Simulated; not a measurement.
input.yaml

```yaml
crystal:
  lattice:
    - [-1.9848311005, 1.9848311005, 4.109781715]
    - [1.9848311005, -1.9848311005, 4.109781715]
    - [1.9848311005, 1.9848311005, -4.109781715]
  atoms:
    - { symbol: Pb, position: [0.0, 0.0, 0.0] }
    - { symbol: Rh, position: [0.75, 0.25, 0.5] }
    - { symbol: Rh, position: [0.25, 0.75, 0.5] }
    - { symbol: Rh, position: [0.5, 0.5, 0.0] }
basis:
  ecutwfc: 420
kpoints:
  mp_grid: { grid: [14, 14, 14] }
hamiltonian:
  xc: pbesol
scf:
  occupations: { method: gaussian, width: 0.1 }
output:
  forces: true
  stress: true
  eigenvalues: true
  populations: true
```

Launched with
```bash
dft run input.yaml --threads 1 --pin off --max-ram 1331MiB --backend cpu --events-out ev --progress --plain --runs-dir out
```

These are results of DFT PBEsol, scalar-relativistic, plane waves, PAW, not measurements.

From the run's log, abridged (final results; tables in files aren't shown):

```
SCF 1 converged in 6 iterations: F = -30770.706393 eV  dr2 = 5.37e-8
SCF converged after 6 iterations
Free energy (F): -30770.706393 eV
Harris-Foulkes:  -30770.706393 eV  (|F-HF|=1.38e-8)
Internal energy: -30770.673347 eV  (E = F + TS)
E sigma→0 (E₀):  -30770.689870 eV
Entropy (-TS):   -0.033046 eV (-8.261 meV/atom)
Fermi energy:    19.203491 eV
--- Per-component energies (eV) ---
  E_band       = -309.383896
  E_kinetic    = 2016.591946
  E_local      = -5959.640799  (includes V_loc(G=0)·N_el)
  E_nonlocal   = 1430.204126
  E_hartree    = 2167.797963
  E_xc         = -878.058956
  E_vxc        = -963.505425  (∫ρ·V_xc dr)
  E_paw        = -20838.603124  (= ΣΔE_a)
  E_vpaw       = -1168.635153  (= ΣTr[D̂ρ^β])
  E_aug_tail   = 0.002571  (compensation charges beyond the density's cutoff)
  E_ewald      = -8709.857791
  E_core_change = 0.890716  (= ΣΔE_core)
  E_smearing   = -0.033046  (= −TS)
--- Forces (eV/Å), atoms counted from 1 ---
  atom   1  Pb     0.00000000     0.00000000     0.00000000
  atom   2  Rh     0.00000000     0.00000000     0.00000000
  atom   3  Rh     0.00000000     0.00000000     0.00000000
  atom   4  Rh     0.00000000     0.00000000     0.00000000
--- Stress (GPa, compression-positive) ---
       -4.652241       0.000000       0.000000
        0.000000      -4.652241       0.000000
        0.000000       0.000000     -14.241402
  P = ⅓ Tr σ = -7.8486 GPa (-78.486 kbar)
--- Band table (eV; the first three rows and the last of 244) ---
  k-point 0: bands = ["-58.9415", "-58.8488", "-58.8121", "-26.9738", "-26.8973", "-26.8973", "-26.8831", "-26.8831", "-26.7623", "-26.6887", "-26.6432", "-26.6432", "2.3612", "2.3744", "2.4094", "2.4352", "2.4352", "8.0509", "14.5753", "14.5938", "15.2025", "15.3467", "15.3467", "16.4496", "16.4904", "16.4904", "17.7926", "18.0587", "18.0865", "18.8721", "18.8721", "19.1401", "19.2174", "20.1792", "21.7864", "23.5725", "23.5725", "26.1607", "26.1607"]
  k-point 1: bands = ["-58.9411", "-58.8481", "-58.8131", "-26.9740", "-26.9017", "-26.8977", "-26.8817", "-26.8708", "-26.7590", "-26.6900", "-26.6562", "-26.6425", "2.3700", "2.3784", "2.4155", "2.4325", "2.4355", "8.1476", "14.6469", "14.6482", "15.0249", "15.3968", "15.4012", "16.4418", "16.4504", "16.4744", "17.7777", "18.0609", "18.0834", "18.1162", "18.8157", "19.1246", "20.0209", "20.0649", "21.3745", "23.3006", "24.3528", "25.4908", "25.7865"]
  k-point 2: bands = ["-58.9400", "-58.8462", "-58.8161", "-26.9754", "-26.9133", "-26.8987", "-26.8765", "-26.8364", "-26.7503", "-26.6942", "-26.6925", "-26.6404", "2.3843", "2.3942", "2.4246", "2.4330", "2.4359", "8.4248", "14.4472", "14.8580", "14.9318", "15.5376", "15.5645", "16.3031", "16.4406", "16.4686", "17.3207", "17.7540", "18.0244", "18.1792", "18.6030", "18.8804", "19.7243", "20.9196", "21.2365", "22.6097", "24.2645", "25.3203", "25.6045"]
  k-point 243: bands = ["-58.9346", "-58.8558", "-58.8121", "-26.9643", "-26.9643", "-26.8528", "-26.8154", "-26.8049", "-26.8049", "-26.7593", "-26.6537", "-26.6537", "2.3254", "2.3818", "2.4096", "2.4118", "2.4118", "9.0308", "13.1355", "14.6815", "15.2963", "15.2963", "15.3592", "15.3691", "16.8245", "17.4324", "17.8056", "17.8056", "18.3219", "19.1582", "19.2376", "19.2376", "19.4630", "19.5628", "19.5628", "20.1772", "24.3596", "27.3244", "27.9031"]
--- Löwdin populations: 4 sites ---
  site symbol q [e]
     0     Pb     14.0402
     1     Rh     16.8879
     2     Rh     16.8879
     3     Rh     16.8657
  spilling = 0.004899 (of n_electrons = 65.000000)
```

The run converged.

Spin–orbit coupling is left out, which can shift energies with elements as heavy as these.

The PBEsol single point behind this (4 atoms in its input) took 15 s of wall time on one thread (processor not recorded). The program was a development build.
